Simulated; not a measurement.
A run. Input:

Input:
```yaml
crystal:
  lattice:
    - [7.3469234076, 0.0, 0.0]
    - [0.0, 4.5143062534, 0.0]
    - [-0.0118038572, 0.0, 7.718377463]
  atoms:
    - { symbol: Cd, position: [0.600246468, 0.5, 0.140385321] }
    - { symbol: Cd, position: [0.042382955, 0.0, 0.3089341304] }
    - { symbol: Cd, position: [0.0751576964, 0.5, 0.8808721872] }
    - { symbol: As, position: [0.9445052428, 0.5, 0.1855832324] }
    - { symbol: I, position: [0.9384870033, 0.0, 0.6781106492] }
    - { symbol: I, position: [0.4432229489, 0.0, 0.3308908452] }
    - { symbol: I, position: [0.4479876858, 0.5, 0.8085436345] }
kpoints:
  mp_grid: { grid: [3, 5, 3] }
hamiltonian:
  xc: hse06
  pseudopotentials: { kind: paw }
scf:
  occupations: { method: gaussian, width: 0.01 }
relax:
  f_tol: 0.01
  max_steps: 60
  cell: { stress_tol: 0.008 }
output: { eigenvalues: true }
```

Output (shortened):

```
Pseudopotential: Cd, paw, valence charge 20
Pseudopotential: As, paw, valence charge 15
Pseudopotential: I, paw, valence charge 17
Functional definition: HSE06
Crystal: 7 atoms, lattice volume = 255.990 Å³
Basis set: ecut = 420 eV, 5043 PW (Γ), exchange–correlation on 100×64×108 points (8 copies of the dense FFT grid, shifted against one another)
Bands: 76, of which v1, the nominal top of the filled ones, is band 63 counted from 1 (62 counted from 0)
Symmetry: 2 space group operations
Space group: Pm (ITA 6), of the structure as read, at distance tolerance 6.3e-5 Å
k-points: 15 of 45 (time reversal used)
SCF 1 converged in 13 iterations: F = -52161.285800 eV  dr2 = 3.61e-13
hybrid outer loop: the threshold that the exchange_consistency test goes by (1.79e-10 eV …
Crystal: 7 atoms, lattice volume = 255.990 Å³
Exchange kernel: α = 0.2500, screened, ω = 0.2079 Å⁻¹, Wigner–Seitz truncation, v(0) = 1046.5525 eV·Å³, q-mesh 3×5×3, nearest image of the exchange supercell L …
Frozen-core exchange: fock
SCF 2 stopped early in 7 iterations: F = -52188.003869 eV  dr2 = 4.46e-6
  Residual-converged pass: ⟨swp⟩=4.0  Hψ=3570  notcnv=0  max |occ|·‖R‖ = 6.2e-6 eV (tolerance 6.7e-6 eV)  dr2=4.20e-6  dr2_onsite=2.61e-7  max |Δocc| = 0.0e0
hybrid outer 1: dexx = +2.997e-2 eV, tail = 1.52e-4 eV
Crystal: 7 atoms, lattice volume = 255.990 Å³
Exchange kernel: α = 0.2500, screened, ω = 0.2079 Å⁻¹, Wigner–Seitz truncation, v(0) = 1046.5525 eV·Å³, q-mesh 3×5×3, nearest image of the exchange supercell L …
Frozen-core exchange: fock
SCF 3 stopped early in 7 iterations: F = -52188.004091 eV  dr2 = 2.35e-10
  Residual-converged pass: ⟨swp⟩=3.9  Hψ=2827  notcnv=0  max |occ|·‖R‖ = 4.6e-7 eV (tolerance 4.7e-7 eV)  dr2=2.54e-10  dr2_onsite=9.83e-12  max |Δocc| = 0.0e0
hybrid outer 2: dexx = +1.466e-6 eV, tail = 9.24e-8 eV, Δε = 2.70e-3 eV (about 9.04e-5 eV left of the loop's levels), ΔF = 9.24e-3 eV/Å (tail 1.50e-3)
Crystal: 7 atoms, lattice volume = 255.990 Å³
Exchange kernel: α = 0.2500, screened, ω = 0.2079 Å⁻¹, Wigner–Seitz truncation, v(0) = 1046.5525 eV·Å³, q-mesh 3×5×3, nearest image of the exchange supercell L …
Frozen-core exchange: fock
SCF 4 stopped early in 4 iterations: F = -52188.004092 eV  dr2 = 4.67e-12
  Residual-converged pass: ⟨swp⟩=5.0  Hψ=3881  notcnv=0  max |occ|·‖R‖ = 9.3e-9 eV (tolerance 1.0e-8 eV)  dr2=6.38e-12  dr2_onsite=8.08e-13  max |Δocc| = 0.0e0
hybrid outer 3: dexx = +1.410e-9 eV, tail = 4.60e-11 eV, Δε = 1.88e-4 eV (about 6.94e-6 eV left of the loop's levels), ΔF = 2.59e-4 eV/Å (tail 4.43e-5)
Crystal: 7 atoms, lattice volume = 255.990 Å³
Exchange kernel: α = 0.2500, screened, ω = 0.2079 Å⁻¹, Wigner–Seitz truncation, v(0) = 1046.5525 eV·Å³, q-mesh 3×5×3, nearest image of the exchange supercell L …
Frozen-core exchange: fock
SCF 5 converged in 2 iterations: F = -52188.004092 eV  dr2 = 4.14e-13
  Residual-converged pass: ⟨swp⟩=4.0  Hψ=3300  notcnv=0  max |occ|·‖R‖ = 8.7e-9 eV (tolerance 1.0e-8 eV)  dr2=4.94e-13  dr2_onsite=5.43e-14  max |Δocc| = 0.0e0
hybrid outer 4: dexx = +9.095e-13 eV, tail = 9.81e-13 eV, Δε = 4.58e-6 eV (about 7.28e-7 eV left of the loop's levels), ΔF = 1.25e-5 eV/Å (tail 6.95e-6)
relax step   1: F+E_penalty+E_count = -52188.00409181 eV  Δ(F+E_penalty+E_count) = +0.000e0 eV  max|allowed force component| = 7.778e-2 eV/Å  Δτ_max = 0.0000 Å  P = +1.303 GPa  Ω = 255.990 Å³  (33 SCF iters, accepted)
Crystal: 7 atoms, lattice volume = 271.006 Å³
Basis set: ecut = 420 eV, 5321 PW (Γ), exchange–correlation on 100×64×108 points (8 copies of the dense FFT grid, shifted against one another)
Exchange kernel: α = 0.2500, screened, ω = 0.2079 Å⁻¹, Wigner–Seitz truncation, v(0) = 1046.6383 eV·Å³, q-mesh 3×5×3, nearest image of the exchange supercell L …
[...]
  Residual-converged pass: ⟨swp⟩=3.2  Hψ=2631  notcnv=0  max |occ|·‖R‖ = 7.7e-7 eV (tolerance 8.3e-7 eV)  dr2=5.10e-10  dr2_onsite=6.87e-12  max |Δocc| = 0.0e0
hybrid outer 1: dexx = +1.491e-5 eV, tail = 1.07e-6 eV
Crystal: 7 atoms, lattice volume = 272.443 Å³
Exchange kernel: α = 0.2500, screened, ω = 0.2079 Å⁻¹, Wigner–Seitz truncation, v(0) = 1046.6440 eV·Å³, q-mesh 3×5×3, nearest image of the exchange supercell L …
Frozen-core exchange: fock
SCF 32 stopped early in 4 iterations: F = -52188.059946 eV  dr2 = 6.23e-10
  Residual-converged pass: ⟨swp⟩=3.1  Hψ=2528  notcnv=0  max |occ|·‖R‖ = 5.9e-7 eV (tolerance 6.1e-7 eV)  dr2=6.11e-10  dr2_onsite=5.63e-12  max |Δocc| = 0.0e0
hybrid outer 2: dexx = +4.494e-8 eV, tail = 1.14e-8 eV, Δε = 2.14e-4 eV (about 2.36e-6 eV left of the loop's levels), ΔF = 9.63e-4 eV/Å (tail 7.28e-4)
Crystal: 7 atoms, lattice volume = 272.443 Å³
Exchange kernel: α = 0.2500, screened, ω = 0.2079 Å⁻¹, Wigner–Seitz truncation, v(0) = 1046.6440 eV·Å³, q-mesh 3×5×3, nearest image of the exchange supercell L …
Frozen-core exchange: fock
SCF 33 converged in 3 iterations: F = -52188.059946 eV  dr2 = 8.06e-13
  Residual-converged pass: ⟨swp⟩=4.5  Hψ=3506  notcnv=0  max |occ|·‖R‖ = 9.7e-9 eV (tolerance 1.0e-8 eV)  dr2=1.10e-12  dr2_onsite=7.83e-14  max |Δocc| = 0.0e0
hybrid outer 3: dexx = +1.079e-11 eV, tail = 1.95e-12 eV, Δε = 1.47e-5 eV (about 8.18e-7 eV left of the loop's levels), ΔF = 3.14e-5 eV/Å (tail 2.37e-5)
the result that the run told at F = -52188.05994581 eV no longer stands …
relax step   8: F+E_penalty+E_count = -52188.05994581 eV  Δ(F+E_penalty+E_count) = -6.990e-3 eV  max|allowed force component| = 1.126e-3 eV/Å  Δτ_max = 0.0000 Å  P = -0.010 GPa  Ω = 272.443 Å³  stress off target by 1.27e-2 GPa  SCF on the basis re-selected at …
Crystal: 7 atoms, lattice volume = 272.296 Å³
Basis set: ecut = 420 eV, 5353 PW (Γ), exchange–correlation on 108×64×108 points (8 copies of the dense FFT grid, shifted against one another)
Exchange kernel: α = 0.2500, screened, ω = 0.2079 Å⁻¹, Wigner–Seitz truncation, v(0) = 1046.6433 eV·Å³, q-mesh 3×5×3, nearest image of the exchange supercell L …
Frozen-core exchange: fock
hybrid outer loop: the threshold that the exchange_consistency test goes by (1.79e-10 eV …
SCF 34 stopped early in 7 iterations: F = -52188.060021 eV  dr2 = 2.54e-8
  Residual-converged pass: ⟨swp⟩=3.0  Hψ=2350  notcnv=0  max |occ|·‖R‖ = 6.6e-6 eV (tolerance 6.7e-6 eV)  dr2=2.59e-8  dr2_onsite=2.63e-9  max |Δocc| = 0.0e0
hybrid outer 1: dexx = +1.626e-3 eV, tail = 1.43e-5 eV
Crystal: 7 atoms, lattice volume = 272.296 Å³
Exchange kernel: α = 0.2500, screened, ω = 0.2079 Å⁻¹, Wigner–Seitz truncation, v(0) = 1046.6433 eV·Å³, q-mesh 3×5×3, nearest image of the exchange supercell L …
Frozen-core exchange: fock
SCF 35 stopped early in 7 iterations: F = -52188.060016 eV  dr2 = 4.69e-11
  Residual-converged pass: ⟨swp⟩=3.6  Hψ=2767  notcnv=0  max |occ|·‖R‖ = 2.2e-7 eV (tolerance 2.2e-7 eV)  dr2=4.58e-11  dr2_onsite=8.21e-13  max |Δocc| = 0.0e0
hybrid outer 2: dexx = +1.260e-7 eV, tail = 1.61e-8 eV, Δε = 5.60e-4 eV (about 2.69e-5 eV left of the loop's levels), ΔF = 4.10e-2 eV/Å (tail 9.49e-3)
Crystal: 7 atoms, lattice volume = 272.296 Å³
Exchange kernel: α = 0.2500, screened, ω = 0.2079 Å⁻¹, Wigner–Seitz truncation, v(0) = 1046.6433 eV·Å³, q-mesh 3×5×3, nearest image of the exchange supercell L …
Frozen-core exchange: fock
SCF 36 converged in 5 iterations: F = -52188.060016 eV  dr2 = 7.27e-13
  Residual-converged pass: ⟨swp⟩=4.3  Hψ=3526  notcnv=0  max |occ|·‖R‖ = 9.5e-9 eV (tolerance 1.0e-8 eV)  dr2=9.01e-13  dr2_onsite=1.60e-13  max |Δocc| = 0.0e0
hybrid outer 3: dexx = +1.044e-10 eV, tail = 7.35e-12 eV, Δε = 2.14e-5 eV (about 9.37e-7 eV left of the loop's levels), ΔF = 1.36e-3 eV/Å (tail 1.84e-4)
relax step   9: F+E_penalty+E_count = -52188.06001594 eV  Δ(F+E_penalty+E_count) = -7.013e-5 eV  max|allowed force component| = 1.436e-3 eV/Å  Δτ_max = 0.0018 Å  P = -0.003 GPa  Ω = 272.296 Å³  energy of the carried Pulay correction = +6.320e-5 eV  (19 SCF iters, accepted)
Crystal: 7 atoms, lattice volume = 272.296 Å³
Exchange kernel: α = 0.2500, screened, ω = 0.2079 Å⁻¹, Wigner–Seitz truncation, v(0) = 1046.6433 eV·Å³, q-mesh 3×5×3, nearest image of the exchange supercell L …
Frozen-core exchange: fock
hybrid outer loop: the threshold that the exchange_consistency test goes by (1.79e-10 eV …
SCF 37 stopped early in 5 iterations: F = -52188.059941 eV  dr2 = 6.58e-12
  Residual-converged pass: ⟨swp⟩=5.0  Hψ=3723  notcnv=0  max |occ|·‖R‖ = 9.7e-9 eV (tolerance 1.0e-8 eV)  dr2=6.91e-12  dr2_onsite=3.95e-13  max |Δocc| = 0.0e0
hybrid outer 1: dexx = +3.113e-8 eV, tail = 1.21e-10 eV
Crystal: 7 atoms, lattice volume = 272.296 Å³
Exchange kernel: α = 0.2500, screened, ω = 0.2079 Å⁻¹, Wigner–Seitz truncation, v(0) = 1046.6433 eV·Å³, q-mesh 3×5×3, nearest image of the exchange supercell L …
Frozen-core exchange: fock
SCF 38 converged in 2 iterations: F = -52188.059941 eV  dr2 = 1.01e-12
  Residual-converged pass: ⟨swp⟩=4.0  Hψ=3622  notcnv=0  max |occ|·‖R‖ = 9.5e-9 eV (tolerance 1.0e-8 eV)  dr2=1.01e-12  dr2_onsite=1.12e-13  max |Δocc| = 0.0e0
hybrid outer 2: dexx = +1.819e-12 eV, tail = 2.79e-12 eV, Δε = 5.83e-6 eV (about 1.74e-6 eV left of the loop's levels), ΔF = 4.31e-6 eV/Å (tail 2.34e-5)
relax step  10: F+E_penalty+E_count = -52188.05994066 eV  Δ(F+E_penalty+E_count) = +7.528e-5 eV  max|allowed force component| = 1.447e-3 eV/Å  Δτ_max = 0.0000 Å  P = -0.003 GPa  Ω = 272.296 Å³  stress off target by 5.15e-3 GPa  SCF on the basis re-selected at …
hybrid SCF converged: 2 outer / 7 inner (+0 warm-up), last move |dexx| = 1.82e-12 eV, tail = 2.79e-12 eV
Stability not checked (fock_operator)
Free energy (F): -52188.059941 eV
Frozen-core exchange: fock
Harris-Foulkes:  -52188.059941 eV  (|F-HF|=2.18e-11)
Internal energy: -52188.059941 eV  (E = F + TS)
E sigma→0 (E₀):  -52188.059941 eV
Fermi energy:    5.714776 eV
--- Per-component energies (eV) ---
  E_band       = -3458.670373
  E_kinetic    = 2182.938616
  E_local      = -22506.212491  (includes V_loc(G=0)·N_el)
  E_nonlocal   = -841.529626
  E_hartree    = 10907.404033
  E_xc         = -794.527167
  E_vxc        = -895.944655  (∫ρ·V_xc dr)
  E_exx        = -476.113333  (= α·E_x^exact, valence–valence)
  E_paw        = -28283.354705  (= ΣΔE_a)
  E_vpaw       = -2260.503532  (= ΣTr[D̂ρ^β])
  E_aug_tail   = 0.000044  (compensation charges beyond the density's cutoff)
  E_ewald      = -12373.026487
  E_core_change = -3.638823  (= ΣΔE_core)
  E_smearing   =  0.000000  (= −TS)
  E_closure    = -0.000001  (closes the sum)
  Σ components = -52188.059941   (vs F -52188.059941, Δ=0.00e0)
--- Forces (eV/Å), atoms counted from 1 ---
  atom   1  Cd    -0.00001221     0.00000000    -0.00033932
  atom   2  Cd    -0.00144653     0.00000000    -0.00077184
  atom   3  Cd    -0.00010597     0.00000000     0.00004188
  atom   4  As     0.00110597     0.00000000     0.00099033
  atom   5  I      0.00020260     0.00000000    -0.00002769
  atom   6  I      0.00011593     0.00000000    -0.00018169
  atom   7  I      0.00014164     0.00000000     0.00029276
  max |Σ_I F_I| component: 4.42e-6 eV/Å
--- Stress (GPa, compression-positive) ---
       -0.000731       0.000000      -0.001071
        0.000000      -0.005148       0.000000
       -0.001071       0.000000      -0.004387
  P = ⅓ Tr σ = -0.0034 GPa (-0.034 kbar)
--- Band table (eV; the first three rows and the last of 15) ---
  k-point 0: bands = ["-102.4304", "-102.3951", "-102.2094", "-62.1691", "-62.1619", "-62.1331", "-62.1251", "-62.1242", "-62.0905", "-61.9519", "-61.9396", "-61.8870", "-42.3634", "-42.3617", "-42.3388", "-42.3373", "-42.2961", "-42.2930", "-42.2724", …
  k-point 1: bands = ["-102.4303", "-102.3951", "-102.2094", "-62.1691", "-62.1619", "-62.1331", "-62.1251", "-62.1242", "-62.0905", "-61.9519", "-61.9396", "-61.8869", "-42.3634", "-42.3617", "-42.3388", "-42.3373", "-42.2961", "-42.2930", "-42.2724", …
  k-point 2: bands = ["-102.4304", "-102.3951", "-102.2094", "-62.1691", "-62.1619", "-62.1331", "-62.1251", "-62.1242", "-62.0905", "-61.9519", "-61.9396", "-61.8869", "-42.3634", "-42.3617", "-42.3388", "-42.3373", "-42.2961", "-42.2930", "-42.2724", …
  k-point 14: bands = ["-102.4303", "-102.3951", "-102.2094", "-62.1691", "-62.1619", "-62.1330", "-62.1251", "-62.1242", "-62.0905", "-61.9519", "-61.9396", "-61.8867", "-42.3634", "-42.3617", "-42.3388", "-42.3373", "-42.2961", "-42.2929", "-42.2724", …
--- Relaxed structure (8 steps of the walk, 8 accepted, 2 SCFs on fresh bases) ---
  F+E_penalty+E_count = -52188.05994066 eV   max|allowed force component| = 1.447e-3 eV/Å   (the final SCF, on the basis selected at the relaxed cell)
  cell:  # Å, volume = 272.2957 Å³
    - [7.518318337239111, 0.0, 0.026193744825451813]
    - [0.0, 4.574795543642922, 0.0]
    - [0.015438850713768567, 0.0, 7.9168312621329076]
  atoms:
    - { symbol: Cd, position: [0.6021606320776004, 0.5, 0.14199294441228533] }
    - { symbol: Cd, position: [0.036085076947770314, 0.0, 0.3044048710826093] }
    - { symbol: Cd, position: [0.07561552040112555, 0.5, 0.8840802240615077] }
    - { symbol: As, position: [0.9416493542135385, 0.5, 0.18310490386364364] }
    - { symbol: I, position: [0.9528882986778905, 0.0, 0.6776061960127976] }
    - { symbol: I, position: [0.43812108068332783, 0.0, 0.3228643141203368] }
    - { symbol: I, position: [0.44547003719874767, 0.5, 0.8192665463468194] }
```

The workflow started from a Materials Project entry (that database holds measured and hypothetical structures alike); the Crystallography Open Database copy checked does not list it. Whether it is the stable phase at ambient conditions was not checked. The HSE06 relaxation kept the symmetry of its start; its stability against distortions is not shown here. Scalar-relativistic: spin–orbit coupling is off unless named, which matters more the heavier the elements.

Potentials: the later of the program's two PAW sets.

The program is a plane-wave DFT code.
